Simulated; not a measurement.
Input file:

```yaml
crystal:
  lattice:
    - [0.0, 3.0740069365, 3.0740069365]
    - [3.0740069365, 0.0, 3.0740069365]
    - [3.0740069365, 3.0740069365, 0.0]
  atoms:
    - { symbol: Li, position: [0.0, 0.0, 0.0] }
    - { symbol: Re, position: [0.75, 0.75, 0.75] }
    - { symbol: Re, position: [0.25, 0.25, 0.25] }
    - { symbol: Re, position: [0.5, 0.5, 0.5] }
basis:
  ecutwfc: 420
kpoints:
  mp_grid: { grid: [12, 12, 12] }
hamiltonian:
  xc: pbesol
scf:
  occupations: { method: gaussian, width: 0.1 }
output:
  forces: true
  stress: true
  eigenvalues: true
  populations: true
```

Launched with
```bash
dft run input.yaml --threads 1 --pin off --max-ram 1331MiB --backend cpu --events-out ev --progress --plain --runs-dir out
```

Theory: DFT PBEsol, scalar-relativistic, plane waves, PAW.

Abridged output:

```
Pseudopotentials: kind: paw
Pseudopotential: Li, paw, valence charge 3, recommended cutoff 420 eV (normal)
Pseudopotential: Re, paw, valence charge 15, recommended cutoff 420 eV (normal)
Functional definition: PBEsol
Crystal: 4 atoms, lattice volume = 58.096 Å³
Basis set: ecut = 420 eV, 1139 PW (Γ), exchange–correlation on 60×60×60 points (8 copies of the dense FFT grid, shifted against one another)
Bands: 29, of which v1, the nominal top of the filled ones, is band 24 counted from 1 (23 counted from 0)
Symmetry: 48 space group operations
Space group: Fm-3m (ITA 225), of the structure as read, at distance tolerance 3.9e-5 Å
k-points: 72 of 1728
Initial density: superposition of atomic densities (neutral atoms: chi_scale 0, normalization atom), corrected by the library's trained network
Initial wavefunctions: pseudopotential atomic-orbital guess
Functional: x = pbesol(κ = 0.804, μ = 0.12345679), c = pbesol(β = 0.046)
SCF iter   1: F=—  HF=-32413.603895 eV  |F-HF|=—  |Δ(HF+E_count)|=         —  Δρ=4.94e-3  dr2=1.57e-2  ethr=1.77e-3  ⟨swp⟩=5.0  Hψ=7254  notcnv=0
SCF iter   2: F=—  HF=-32413.603016 eV  |F-HF|=—  |Δ(HF+E_count)|=   8.79e-4  Δρ=2.61e-3  dr2=3.78e-3  ethr=3.27e-5  ⟨swp⟩=2.0  Hψ=3024  notcnv=0
SCF iter   3: F=—  HF=-32413.602572 eV  |F-HF|=—  |Δ(HF+E_count)|=   4.44e-4  Δρ=3.10e-4  dr2=2.54e-5  ethr=7.88e-6  ⟨swp⟩=2.1  Hψ=3384  notcnv=0
SCF iter   4: F=—  HF=-32413.602579 eV  |F-HF|=—  |Δ(HF+E_count)|=   7.40e-6  Δρ=5.28e-5  dr2=1.17e-6  ethr=5.30e-8  ⟨swp⟩=2.0  Hψ=2716  notcnv=0
SCF iter   5: F=-32413.602579 eV  HF=-32413.602579 eV  |F-HF|=1.14e-8  |Δ(HF+E_count)|=   9.89e-9  Δρ=1.02e-5  dr2=4.24e-8  ethr=2.43e-9  ⟨swp⟩=2.4  Hψ=3661  notcnv=0
SCF iter   6: F=-32413.602579 eV  HF=-32413.602579 eV  |F-HF|=1.74e-9  |Δ(HF+E_count)|=   5.06e-9  Δρ=1.62e-6  dr2=2.72e-9  ethr=8.82e-11  ⟨swp⟩=2.3  Hψ=7024  notcnv=0
SCF 1 converged in 6 iterations: F = -32413.602579 eV  dr2 = 2.72e-9
SCF converged after 6 iterations
Free energy (F): -32413.602579 eV
Harris-Foulkes:  -32413.602579 eV  (|F-HF|=1.74e-9)
Internal energy: -32413.589717 eV  (E = F + TS)
E sigma→0 (E₀):  -32413.596148 eV
Entropy (-TS):   -0.012862 eV (-3.216 meV/atom)
Fermi energy:    18.530552 eV
--- Per-component energies (eV) ---
  E_band       = -498.524241
  E_kinetic    = 1635.585891
  E_local      = -3059.077438  (includes V_loc(G=0)·N_el)
  E_nonlocal   = 121.592681
  E_hartree    = 1086.093566
  E_xc         = -1210.198820
  E_vxc        = -920.581464  (∫ρ·V_xc dr)
  E_paw        = -25612.329437  (= ΣΔE_a)
  E_vpaw       = -448.229673  (= ΣTr[D̂ρ^β])
  E_aug_tail   = -0.000188  (compensation charges beyond the density's cutoff)
  E_ewald      = -5375.955756
  E_core_change = 0.699785  (= ΣΔE_core)
  E_smearing   = -0.012862  (= −TS)
--- Forces (eV/Å), atoms counted from 1 ---
  atom   1  Li     0.00000000     0.00000000     0.00000000
  atom   2  Re     0.00000000     0.00000000     0.00000000
  atom   3  Re     0.00000000     0.00000000     0.00000000
  atom   4  Re     0.00000000     0.00000000     0.00000000
--- Stress (GPa, compression-positive) ---
      -14.912512       0.000000       0.000000
        0.000000     -14.912512       0.000000
        0.000000       0.000000     -14.912512
  P = ⅓ Tr σ = -14.9125 GPa (-149.125 kbar)
--- Band table (eV; the first three rows and the last of 72) ---
  k-point 0: bands = ["-61.7475", "-61.2601", "-61.2490", "-25.4795", "-23.7292", "-23.7292", "-23.7292", "-23.2161", "-23.2161", "-23.2161", "-22.8936", "-22.8936", "-22.8936", "9.8866", "13.6470", "13.6470", "15.0777", "15.0777", "15.0777", "15.8481", "15.8481", "15.8481", "20.3114", "20.3114", "20.3114", "20.4079", "20.4079", "21.2591", "21.2591"]
  k-point 1: bands = ["-61.7468", "-61.2604", "-61.2495", "-25.4799", "-23.7345", "-23.7345", "-23.7334", "-23.2098", "-23.2098", "-23.1996", "-22.9061", "-22.8944", "-22.8944", "9.9923", "13.6871", "13.6871", "14.9596", "15.1102", "15.1102", "15.8607", "15.8607", "15.9441", "19.9795", "20.0982", "20.0982", "20.3814", "20.3814", "21.3130", "21.3130"]
  k-point 2: bands = ["-61.7449", "-61.2611", "-61.2507", "-25.4809", "-23.7484", "-23.7484", "-23.7411", "-23.1932", "-23.1932", "-23.1569", "-22.9414", "-22.8969", "-22.8969", "10.3017", "13.8080", "13.8080", "14.7703", "15.1666", "15.1666", "15.9328", "15.9328", "16.0077", "19.2971", "19.5929", "19.5929", "20.3353", "20.3353", "21.3397", "21.3397"]
  k-point 71: bands = ["-61.7335", "-61.2619", "-61.2619", "-25.4879", "-23.8805", "-23.7471", "-23.7471", "-23.2467", "-23.0160", "-23.0129", "-22.9651", "-22.9651", "-22.9283", "13.2400", "13.2400", "13.8752", "14.1357", "15.3726", "16.0213", "16.2573", "16.2573", "16.9411", "16.9411", "18.7847", "18.7964", "20.2353", "20.3339", "20.3339", "20.4980"]
--- Löwdin populations: 4 sites ---
  site symbol q [e]
     0     Li      2.6701
     1     Re     14.9609
     2     Re     14.9609
     3     Re     14.7887
  spilling = 0.012905 (of n_electrons = 48.000000)
```

The run converged.

Spin–orbit coupling is left out, which can shift energies with elements as heavy as these.

Timing: the PBEsol single point behind this (4 atoms in its input) took 7 s on one thread (processor not recorded). The program was a development build.
